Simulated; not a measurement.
Task: SiO2 in space group C2/c (No. 15; Si on 8f, O on 8f, O on 4e, O on 4d) is relaxed with PBEsol (plane waves, PAW). What lattice parameters of the conventional cell result?

Result: a = 8.902 Å, b = 4.944 Å, c = 8.855 Å, β = 112.2°.

Task: Give the free coordinates with the occupied sites.

Result: In one choice of origin and axes:

```tsv
atom	site	symmetry	x	y	z
Si	8f	1	0.1877	0.1531	0.3130
O	8f	1	0.2030	0.3973	0.1975
O	4e	2	0.0000	0.0579	0.2500
O	4d	-1	0.2500	0.2500	0.5000
```

Task: Is it a metal or does it have a gap at this level?

Result: A gap of 5.68 eV, direct.

The first step of the workflow began from a Materials Project structure, measured or hypothetical; the Crystallography Open Database files this formula in space group No. 15, but the cells were not matched. It is not the phase usual at ambient conditions (space group No. 92, 152, 154). The PBEsol relaxation kept the symmetry of its start; of distortions, only those at the zone centre were tested.

Potentials: the later of the program's two PAW sets.
